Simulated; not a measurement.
Cs in space group I4_1/amd (No. 141; Cs on 4b) at seven volumes, plane-wave PAW PBEsol, with the same c/a at each (the stress left on the shape was below the relaxation's threshold). One row is withheld.

| V (Å³/atom) | P (GPa) |
|---|---|
| 104.395 | 0.20 |
| 107.837 | 0.13 |
| 111.278 | 0.06 |
| 114.720 | 0.00 |
| 118.161 | ? |
| 121.603 | -0.10 |
| 125.045 | -0.14 |

### Question
Fit the shown pressures and predict the withheld one.

### Answer
Third-order Birch–Murnaghan: P = (3/2)B₀(x^(7/2) − x^(5/2))[1 + (3/4)(B′ − 4)(x − 1)] with x = (V₀/V)^(2/3). Least squares on the six rows gives V₀ = 114.790 Å³/atom, B₀ = 1.864 GPa, B′ = 2.81. With pressures rounded to 0.01 GPa over so narrow a range, B′ is only loosely fixed and shouldn't be read as a property of the phase; the interpolated pressure is much less sensitive. At V = 118.161, x = 0.9809 and P = -0.05 GPa. The run itself gave -0.05 GPa.

The workflow started from a Materials Project entry (that database holds measured and hypothetical structures alike); the Crystallography Open Database copy checked does not list it. It is not the phase usual at ambient conditions (space group No. 229). Symmetry was held in the PBEsol relaxation; its stability against distortions is not shown here. Spin–orbit coupling is left out wherever it is not named.

Potentials: the earlier of the program's two PAW sets. The files were generated under PBE; for other functionals the program regenerates the frozen cores, and for LDA and PBEsol the local potential too.
